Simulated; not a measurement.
WO$_{3}$:
```
WO3
1.0
    3.82616     0.00000     0.00000
    0.00000     3.82616     0.00000
    0.00000     0.00000     3.82616
W O
1 3
Direct
  0.00000   0.00000   0.00000
  0.50000   0.00000   0.00000
  0.00000   0.00000   0.50000
  0.00000   0.50000   0.00000
```

Relaxed with PBE. Special points in fractions of this cell's reciprocal vectors: Γ (0.000, 0.000, 0.000); X (0.000, 0.500, 0.000); M (0.500, 0.500, 0.000); R (0.500, 0.500, 0.500).

Q: List the band energies nearest the valence-band maximum at these points for plane-wave PAW PBE.

A: In eV from the valence-band maximum; about four levels below and three above (degenerate sets whole), none deeper than 8.9 eV; points with the same levels are listed once.

| k | below | above |
|---|---|---|
| Γ | -1.14 -1.14 -1.14 -1.03 -1.03 -1.03 | 0.63 0.63 0.63 |
| X | -2.39 -1.42 -1.05 -1.05 | 0.68 4.02 4.02 |
| M | -2.23 -1.86 -1.86 -0.01 | 4.04 4.04 5.36 |
| R | -5.27 -5.27 -5.27 0.00 0.00 0.00 | 5.38 5.38 5.38 |

Space group Pm-3m (ReO3 type). A made-up cell: these elements were put on the sites of a structure type; the Crystallography Open Database copy checked does not list it. COD files the formula under space group No. 2, 14, 62, 129, 130, 191, so this cell is another polymorph or a model. Its standing as an ambient phase is unchecked. Symmetry was held in the PBE relaxation. At this level the phase is dynamically unstable (imaginary phonons). The run is not spin-polarised. No Hubbard U is applied. Scalar-relativistic: spin–orbit coupling is off unless named, which matters more the heavier the elements.

Potentials: the later of the program's two PAW sets.
